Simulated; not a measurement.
SiO2:
```
SiO2
1.0
    2.82133     0.00000     0.00000
    0.00000     2.82133     0.00000
    0.00000     0.00000     8.60539
Si O
2 4
Direct
  0.00000   0.00000   0.00000
  0.50000   0.50000   0.50000
  0.00000   0.50000   0.09925
  0.00000   0.50000   0.59925
  0.50000   0.00000   0.40075
  0.50000   0.00000   0.90075
```

Relaxed with PBEsol. Special points in fractions of this cell's reciprocal vectors: Γ (0.000, 0.000, 0.000); X (0.000, 0.500, 0.000); M (0.500, 0.500, 0.000); Z (0.000, 0.000, 0.500); R (0.000, 0.500, 0.500); A (0.500, 0.500, 0.500).

### Question
List the band energies nearest the valence-band maximum at these points for DFT-PBEsol with PAW potentials.

### Answer
In eV from the valence-band maximum; about four levels below and three above (degenerate sets whole), none deeper than 8.9 eV; points with the same levels are listed once.

| k | below | above |
|---|---|---|
| Γ | -0.45 -0.45 -0.31 -0.31 | 5.04 6.41 6.61 |
| X | -0.68 -0.68 -0.22 -0.22 | 8.15 8.15 10.29 10.29 |
| M | -2.13 -2.13 -0.68 -0.68 | 7.23 7.23 8.28 8.28 |
| Z | -0.43 -0.43 -0.33 -0.33 | 5.67 5.67 6.88 6.88 |
| R | -0.74 -0.74 -0.22 -0.22 | 8.18 8.18 10.43 10.43 |
| A | -2.26 -2.26 -2.26 -2.26 -0.68 -0.68 | 7.73 7.73 7.73 7.73 |

Space group P4_2/nmc. A made-up cell: these elements were put on the sites of a structure type; neither database checked (COD, Materials Project) lists it. It is not the phase usual at ambient conditions (space group No. 92, 152, 154). The PBEsol relaxation kept the symmetry of its start; phonons on a q-mesh show no instability.

Potentials: the earlier of the program's two PAW sets. The files were generated under PBE; for other functionals the program regenerates the frozen cores, and for LDA and PBEsol the local potential too.
